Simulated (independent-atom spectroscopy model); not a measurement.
Ce₂Si₅Rh₃: electron backscattering and penetration

Material: Ce₂Si₅Rh₃, density 7.125 g/cm³ (from a DFT-relaxed cell). Monte Carlo simulation with 6000 electron tracks, free-atom Dirac elastic cross sections and the Joy-Luo stopping power; no straggling, secondaries or channelling.

Beam tilt 0° from the normal.

```
beam (keV)  backscatter coefficient  mean exit energy / beam energy  depth holding 99 % of tracks (nm)  median deposition depth (nm)  radius holding 90 % of exits (nm)
         3                     0.36                            0.71                                 70                            21                                 34
         7                     0.36                            0.72                                250                            74                                130
        50                     0.38                            0.72                               5800                          1800                               3300
```

Run: 2.4 s of CPU time on 1 thread of Intel(R) Xeon(R) Processor @ 2.60GHz (shared host), peak memory 0.87 GiB.
